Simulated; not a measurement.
Input:

Input:
```yaml
crystal:
  lattice:
    - [3.2471837407, 0.0, 0.0]
    - [0.0, 3.2471837407, 0.0]
    - [0.0, 0.0, 3.2471837407]
  atoms:
    - { symbol: In, position: [0.0, 0.0, 0.0] }
    - { symbol: Pd, position: [0.5, 0.5, 0.5] }
kpoints:
  mp_grid: { grid: [13, 13, 13] }
  band_path:
    path:
      - [[0.0, 0.0, 0.0], [0.0, 0.5, 0.0], [0.5, 0.5, 0.0], [0.0, 0.0, 0.0], [0.5, 0.5, 0.5], [0.0, 0.5, 0.0]]  # Γ-X-M-Γ-R-X
      - [[0.5, 0.5, 0.5], [0.5, 0.5, 0.0]]  # R-M
    npoints: 18
basis: { xc_grid: 2 }
hamiltonian:
  xc: pbesol
  pseudopotentials: { kind: paw }
scf:
  n_extra_bands: 8
  convergence: { dr2_threshold: 0.0000000001 }
  occupations: { method: gaussian, width: 0.1 }
checkpoint: { write: metal.run }
output:
  forces: true
  stress: true
  eigenvalues: true
  cutoff_correction: 700 eV
  dos:
    e_range: [-15.0, 12.0]
    de: 0.05
    nscf_kmesh: { grid: [19, 19, 19] }
    projected: { site_lists: { cell: [In, Pd] } }
```

Output (shortened):

```
Pseudopotential: In, paw, valence charge 13
Pseudopotential: Pd, paw, valence charge 18
Functional definition: PBEsol
Crystal: 2 atoms, lattice volume = 34.239 Å³
Basis set: ecut = 420 eV, 691 PW (Γ), exchange–correlation on 48×48×48 points (8 copies of the dense FFT grid, shifted against one another)
Bands: 24, of which v1, the nominal top of the filled ones, is band 16 counted from 1 (15 counted from 0)
Symmetry: 48 space group operations
Space group: Pm-3m (ITA 221), of the structure as read, at distance tolerance 3.2e-5 Å
k-points: 84 of 2197
SCF iter   1: F=—  HF=-12433.125118 eV  |F-HF|=—  |Δ(HF+E_count)|=         —  Δρ=8.19e-3  dr2=2.37e-2  ethr=1.77e-3  ⟨swp⟩=5.8  Hψ=9617  notcnv=0  defer=16
preconditioner: auto → none
SCF iter   2: F=—  HF=-12433.121142 eV  |F-HF|=—  |Δ(HF+E_count)|=   3.98e-3  Δρ=4.06e-3  dr2=6.77e-3  ethr=7.65e-5  ⟨swp⟩=1.4  Hψ=2758  notcnv=0  defer=19
SCF iter   3: F=—  HF=-12433.119663 eV  |F-HF|=—  |Δ(HF+E_count)|=   1.48e-3  Δρ=4.97e-4  dr2=7.84e-5  ethr=2.19e-5  ⟨swp⟩=2.0  Hψ=2072  notcnv=0  defer=19
SCF iter   4: F=—  HF=-12433.119641 eV  |F-HF|=—  |Δ(HF+E_count)|=   2.20e-5  Δρ=1.45e-4  dr2=7.09e-6  ethr=2.53e-7  ⟨swp⟩=2.0  Hψ=2501  notcnv=0  defer=19
SCF iter   5: F=—  HF=-12433.119650 eV  |F-HF|=—  |Δ(HF+E_count)|=   9.22e-6  Δρ=2.60e-5  dr2=9.94e-8  ethr=2.29e-8  ⟨swp⟩=2.0  Hψ=2688  notcnv=0  defer=19
SCF iter   6: F=—  HF=-12433.119644 eV  |F-HF|=—  |Δ(HF+E_count)|=   6.25e-6  Δρ=2.01e-6  dr2=5.47e-10  ethr=3.21e-10  ⟨swp⟩=2.2  Hψ=2460  notcnv=0  defer=19
SCF iter   7: F=-12433.119644 eV  HF=-12433.119644 eV  |F-HF|=1.82e-12  |Δ(HF+E_count)|=  6.91e-11  Δρ=1.75e-7  dr2=5.48e-12  ethr=1.00e-12  ⟨swp⟩=8.5  Hψ=8508  notcnv=0
SCF 1 converged in 7 iterations: F = -12433.119644 eV  dr2 = 5.48e-12
NSCF: frozen V_eff on 110 k-points
NSCF: frozen V_eff on 220 k-points
SCF converged after 7 iterations
Free energy (F): -12433.119644 eV
Harris-Foulkes:  -12433.119644 eV  (|F-HF|=1.82e-12)
Internal energy: -12433.115186 eV  (E = F + TS)
E sigma→0 (E₀):  -12433.117415 eV
Entropy (-TS):   -0.004458 eV (-2.229 meV/atom)
Estimated correction to a cutoff of 700 eV: -0.003903 eV
Fermi energy:    17.134012 eV
--- Per-component energies (eV) ---
  E_band       = -135.377747
  E_kinetic    = 760.947099
  E_local      = -2856.053340  (includes V_loc(G=0)·N_el)
  E_nonlocal   = 588.585640
  E_hartree    = 1159.989803
  E_xc         = -382.219502
  E_vxc        = -312.624433  (∫ρ·V_xc dr)
  E_paw        = -7771.291791  (= ΣΔE_a)
  E_vpaw       = -636.212527  (= ΣTr[D̂ρ^β])
  E_aug_tail   = 0.000224  (compensation charges beyond the density's cutoff)
  E_ewald      = -3933.611745
  E_core_change = 0.538427  (= ΣΔE_core)
  E_smearing   = -0.004458  (= −TS)
  E_closure    = 0.000000  (closes the sum)
  Σ components = -12433.119644   (vs F -12433.119644, Δ=0.00e0)
  [band-id]    e_kinetic+e_local+e_nonlocal+2·e_hartree+e_vxc+e_vpaw+e_augmentation_tail = -135.377732   (vs E_band -135.377747, Δ=1.49e-5)
--- Forces (eV/Å), atoms counted from 1 ---
  atom   1  In     0.00000000     0.00000000     0.00000000
  atom   2  Pd     0.00000000     0.00000000     0.00000000
  max |Σ_I F_I| component: 0.0 eV/Å
--- Stress (GPa, compression-positive) ---
       -0.000574       0.000000       0.000000
        0.000000      -0.000574       0.000000
        0.000000       0.000000      -0.000574
  P = ⅓ Tr σ = -0.0006 GPa (-0.006 kbar)
--- Band table (eV; the first three rows and the last of 84) ---
  k-point 0: bands = ["-67.4552", "-33.2203", "-33.2203", "-33.2203", "2.1321", "2.1321", "2.5734", "2.5734", "2.5734", "6.7709", "13.1420", "13.1420", "14.7461", "14.7461", "14.7461", "21.2793", "21.2793", "21.2793", "26.7129", "27.8121", "27.8121", …
  k-point 1: bands = ["-67.4551", "-33.2224", "-33.2202", "-33.2202", "2.1358", "2.1538", "2.5669", "2.5669", "2.5755", "6.8671", "13.1421", "13.1589", "14.6704", "14.6704", "14.7413", "20.6120", "21.4752", "21.4752", "27.0007", "27.7722", "28.3437", …
  k-point 2: bands = ["-67.4549", "-33.2280", "-33.2198", "-33.2198", "2.1461", "2.2139", "2.5488", "2.5488", "2.5812", "7.1549", "13.1426", "13.1854", "14.4751", "14.4751", "14.7279", "19.2401", "22.0312", "22.0312", "27.1577", "27.6577", "30.0429", …
  k-point 83: bands = ["-67.4502", "-33.2490", "-33.2490", "-33.2490", "2.2797", "2.2845", "2.2845", "2.7945", "2.7945", "11.9587", "12.0850", "12.0850", "15.3340", "15.3340", "17.1539", "19.7355", "20.5545", "20.5545", "21.9867", "21.9867", "22.2195", …
```

Cost: very roughly 12 core-seconds on shared cores.

Symmetry was held in the PBEsol relaxation; of distortions, only those at the zone centre were tested. The run is not spin-polarised. Spin–orbit coupling is left out wherever it is not named.

Potentials: the later of the program's two PAW sets.

The program is a plane-wave DFT code.
